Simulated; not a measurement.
According to DFT-PBEsol with PAW potentials, YAl$_{2}$Si$_{2}$ in the trigonal phase (P-3m1; Si on 2d, Al on 2d, Y on 1a) relaxes to a = 4.177 Å, c = 6.492 Å. Against the elements it lies at -0.40 eV/atom, with no fitted shifts.

Electronic character: metallic (no gap). Gap from PBEsol with spin–orbit coupling: none (metallic).

The bulk modulus is 832 kbar. Bader charges are Si -2.39, Al +1.65, Y +1.47 e.

The workflow started from an entry of the Crystallography Open Database (COD). Its standing as an ambient phase is unchecked. The PBEsol relaxation kept the symmetry of its start; whether a distortion lowers the energy is not shown. No spin polarisation was allowed. The references are the lowest solids computed at this level, not always the standard phases. Spin–orbit coupling is left out wherever it is not named.

Potentials: the later of the program's two PAW sets.
